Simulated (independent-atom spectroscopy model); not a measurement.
Calculated thin-foil intensities (RBEB ionisation, xraylib yields and rates) for an ideal detector. Only a fixed set of main lines is modelled (Kα, Kβ; from Sc Lℓ, Lη, Lα, Lβ1-4,6,15, Lγ1-3; from Gd Mα and Mβ, which are rough), and Siegbahn partners within 80 eV are merged at their weighted mean. Lines under 0.5 % are left out. Conditions: 200 keV beam, spectrum up to 20 keV.

Task: Which composition gives this spectrum?

```
energy (keV)  relative intensity
       3.188                0.97
       3.485                 3.8
       3.604                25.8
       3.780                 1.3
       3.795                 1.3
       3.844                11.3
       3.915                 4.3
       3.936               100.0
       4.101                 3.3
       4.221                45.0
       4.285                33.6
       4.292                18.5
       4.349                 1.5
       4.371                0.81
       4.507                14.0
       4.600                0.88
       4.620                15.0
       4.690                 6.0
       4.803                 6.4
       4.935                 5.1
       5.065                 4.0
       5.281                 2.3
       5.549                 1.3
```

In this model the signal per atom, relative to the largest, is 1.00 for the peak at 3.604, 0.861 for the peak at 3.936, 0.868 for the peak at 4.285.

A. Cs₂Sb₃I₈
B. Cs₃Sb₂I₉
C. Cs₂Sb₂I₉
D. Cs₃SbI₆

Result: B. Assignments: 3.188 Sb Lℓ, 3.485 I Lℓ, 3.604 Sb Lα1,2, 3.780 I Lη, 3.795 Cs Lℓ, 3.844 Sb Lβ1, 3.915 Sb Lβ3,4, 3.936 I Lα1,2, 4.101 Sb Lβ2,15, 4.221 I Lβ1, 4.285 Cs Lα1,2, 4.292 I Lβ3,4, 4.349 Sb Lγ1, 4.371 I Lβ6, 4.507 I Lβ2,15, 4.600 Sb Lγ2,3, 4.620 Cs Lβ1, 4.690 Cs Lβ3,4, 4.803 I Lγ1, 4.935 Cs Lβ2,15, 5.065 I Lγ2,3, 5.281 Cs Lγ1, 5.549 Cs Lγ2,3. Intensity over signal per atom gives Sb 25.8/1.00 ≈ 26, I 100.0/0.861 ≈ 120, Cs 33.6/0.868 ≈ 39, in the ratio 2 : 9 : 3.
